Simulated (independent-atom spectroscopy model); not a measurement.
Calculated for a thin film: kinematic factor at the mean atomic weight, Rutherford cross section in the laboratory frame with L'Ecuyer screening, area = atoms × cross section. Energy loss, isotope splitting and nuclear resonances are left out, resolution is ideal, and atoms about as light as the ion give no peak. Conditions: 0.3 MeV ¹H ions, scattering angle 170°.

Problem. Which composition gives this spectrum?

```csv
energy (keV),relative intensity
258.7,100.0
280.3,95.3
286.6,93.7
```

In this model the signal per atom, relative to the largest, is 0.119 for the peak at 258.7, 0.509 for the peak at 280.3, 1.00 for the peak at 286.6.

A. Sr₂Al₁₁Co
B. Sr₂Al₁₈Co
C. SrAl₉Co₂
D. Sr₂Al₁₁Co₂

Solution. C. Assignments: 258.7 Al, 280.3 Co, 286.6 Sr. Intensity over signal per atom gives Al 100.0/0.119 ≈ 840, Co 95.3/0.509 ≈ 190, Sr 93.7/1.00 ≈ 94, in the ratio 9 : 2 : 1.
